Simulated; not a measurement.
PbS (rock salt, Fm-3m) under volume change, PBEsol in a plane-wave PAW code, shape and atoms relaxed at each volume.

```json
[
 {"V (Å³/atom)": "23.394", "E − E(relaxed) (meV/atom)": "44.5", "P (GPa)": "6.68", "gap on the k-mesh (eV)": "0.21"},
 {"V (Å³/atom)": "24.165", "E − E(relaxed) (meV/atom)": "19.0", "P (GPa)": "4.02", "gap on the k-mesh (eV)": "0.05"},
 {"V (Å³/atom)": "24.937", "E − E(relaxed) (meV/atom)": "4.6", "P (GPa)": "1.96", "gap on the k-mesh (eV)": "0.08"},
 {"V (Å³/atom)": "25.708", "E − E(relaxed) (meV/atom)": "0.0", "P (GPa)": "0.00", "gap on the k-mesh (eV)": "0.20"},
 {"V (Å³/atom)": "26.479", "E − E(relaxed) (meV/atom)": "4.1", "P (GPa)": "-1.66", "gap on the k-mesh (eV)": "0.31"},
 {"V (Å³/atom)": "27.250", "E − E(relaxed) (meV/atom)": "15.6", "P (GPa)": "-3.08", "gap on the k-mesh (eV)": "0.41"},
 {"V (Å³/atom)": "28.022", "E − E(relaxed) (meV/atom)": "33.4", "P (GPa)": "-4.29", "gap on the k-mesh (eV)": "0.49"}
]
```

Problem. What does a third-order Birch–Murnaghan fit give for V₀, B₀ and B′?

Solution. V₀ = 25.71 Å³/atom, B₀ = 58.9 GPa, B′ = 3.9.

The cell was relaxed with PBEsol under the symmetry of its start. Spin–orbit coupling is left out. The gaps are read on an 8 × 8 × 8 k-mesh only. At the two smallest volumes the band edges have most likely swapped order, and without spin–orbit coupling the bands can then touch between mesh points, so those two values don't show that a true gap reopens under compression.

Potentials: the earlier of the program's two PAW sets. The files were generated under PBE; for other functionals the program regenerates the frozen cores, and for LDA and PBEsol the local potential too.
